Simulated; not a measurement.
Each is relaxed and computed with r²SCAN (plane waves, PAW). Which is the only one with a gap?
(A) Co2Li7Nb7O24, P1 (Pearson symbol aP40)
(B) NbAs, I4_1md (Nb on 4a, As on 4a)
(C) Nb2C, Pnma (Nb on 4c, Nb on 4c, C on 4c)
(D) ScCo2Si2, I4/mmm (Sc on 2a, Co on 4d, Si on 4e)

A, Co2Li7Nb7O24, P1 (Pearson symbol aP40). Co2Li7Nb7O24: gap 1.09 eV; Nb2C: metal; NbAs: metal; ScCo2Si2: metal. Spin orders computed, not proven ground states: Co2Li7Nb7O24, P1 (Pearson symbol aP40) antiferromagnetic. Typed or built starts, not in the databases checked: Co2Li7Nb7O24, P1 (Pearson symbol aP40). Standing as an ambient phase not checked: Nb2C, Pnma (Nb on 4c, Nb on 4c, C on 4c); ScCo2Si2, I4/mmm (Sc on 2a, Co on 4d, Si on 4e). All cells were relaxed under the symmetry of their starts (and spin orders); stability against distortions was not tested throughout. Rows with no word on spin ran without spin polarisation. No Hubbard U is applied. Spin–orbit coupling is left out wherever it is not named.

Potentials: the later of the program's two PAW sets.
